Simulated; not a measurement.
NaCuSe:
```
CELL_PARAMETERS angstrom
      4.09939     0.00000     0.00000
      0.00000     4.09939     0.00000
      0.00000     0.00000     6.89753
ATOMIC_POSITIONS crystal
  Na 0.50000 0.00000 0.16309
  Na 0.00000 0.50000 0.83691
  Cu 0.00000 0.00000 0.50000
  Cu 0.50000 0.50000 0.50000
  Se 0.50000 0.00000 0.72169
  Se 0.00000 0.50000 0.27831
```

Relaxed with PBE. Special points in fractions of this cell's reciprocal vectors: Γ (0.000, 0.000, 0.000); X (0.000, 0.500, 0.000); M (0.500, 0.500, 0.000); Z (0.000, 0.000, 0.500); R (0.000, 0.500, 0.500); A (0.500, 0.500, 0.500).

### Question
List the band energies nearest the Fermi level at these points for DFT-PBE with PAW potentials.

### Answer
In eV from the Fermi level; about four levels below and three above (degenerate sets whole), none deeper than 8.9 eV; points with the same levels are listed once.

```tsv
k	below	above
Γ	-0.67 -0.03 -0.03 -0.03	2.30 2.66 4.45
X	-1.17 -1.17 -0.51 -0.51	2.80 2.80 3.98 3.98
M	-1.81 -1.81 -1.20 -1.20	2.29 2.29 2.36 2.36
Z	-1.44 -1.31 -0.18 -0.18	1.92 2.08 2.90
R	-0.81 -0.81 -0.50 -0.50	1.45 1.45 4.35 4.35
A	-1.83 -1.83 -1.16 -1.16	3.41 3.41 4.07 4.07
```

Space group P4/nmm. The first step of the workflow began from a Materials Project structure, measured or hypothetical; the Crystallography Open Database files this formula in space group No. 129, but the cells were not matched. Its standing as an ambient phase is unchecked. The cell was relaxed with PBE under the symmetry of its start; of distortions, only those at the zone centre were tested. The run is not spin-polarised. The Fermi level of a semimetal is unsure by some 0.05 eV on such meshes. Spin–orbit coupling is left out wherever it is not named.

Potentials: the later of the program's two PAW sets.
